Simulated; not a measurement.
HgSe in space group P3_221 (No. 154; Hg on 3a, Se on 3b), PBE in a plane-wave PAW code. The conduction-band minimum lies at Γ, with 1 equivalent valley. Second derivatives d²E/dk² of the lowest band at one valley (eV·Å²), along Cartesian directions:

```tsv
direction	d²E/dk²
[100]	5.276
[010]	5.277
[001]	19.92
[110]	5.277
[101]	12.60
[011]	12.60
```

Task: Find the principal effective masses, the density-of-states mass and the conductivity mass.

Result: Off-diagonal terms follow from H_xy = H[110] − (H_xx + H_yy)/2, and m*/mₑ = 7.620 eV·Å² over each eigenvalue: 0.38, 1.4, 1.4. One valley's DOS mass (m₁m₂m₃)^(1/3) = 0.93, conductivity mass 3/(Σ 1/mᵢ) = 0.75 mₑ.

Task: What effective density of states Nc follows at 300 K for parabolic valleys?

Result: Nc = 2.509e19 × 1 × (0.93)^(3/2) ≈ 2.3e19 cm⁻³.

A made-up cell: these elements were put on the sites of a structure type; the Crystallography Open Database copy checked does not list it. COD files the formula under space group No. 216, so this cell is another polymorph or a model. Whether it is the stable phase at ambient conditions was not checked. Symmetry was held in the PBE relaxation; whether a distortion lowers the energy is not shown. A crystal of weakly bound chains computed without a dispersion correction: the cell and the soft elastic constants depend strongly on that. Scalar-relativistic: spin–orbit coupling is off unless named, which matters more the heavier the elements.

Potentials: the later of the program's two PAW sets.

Edges and masses are those of Kohn–Sham bands, whose gap is no quasiparticle gap.
